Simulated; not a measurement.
According to r²SCAN in a plane-wave PAW code, YSi₂Pd₂ in the tetragonal phase (I4/mmm; Y on 2a, Si on 4e, Pd on 4d) relaxes to a = 4.135 Å, c = 9.933 Å. Against the elements it lies at -988 meV/atom, with no fitted shifts.

Electronic character: metallic (no gap).

The workflow started from a Materials Project entry (that database holds measured and hypothetical structures alike); the Crystallography Open Database files this formula in space group No. 139, but the cells were not matched. Its standing as an ambient phase is unchecked. The r²SCAN relaxation kept the symmetry of its start; its stability against distortions is not shown here. No spin polarisation was allowed. The references are the lowest solids computed at this level, not always the standard phases. Scalar-relativistic: spin–orbit coupling is off unless named, which matters more the heavier the elements.

Potentials: the earlier of the program's two PAW sets. The files were generated under PBE; for other functionals the program regenerates the frozen cores, and for LDA and PBEsol the local potential too.
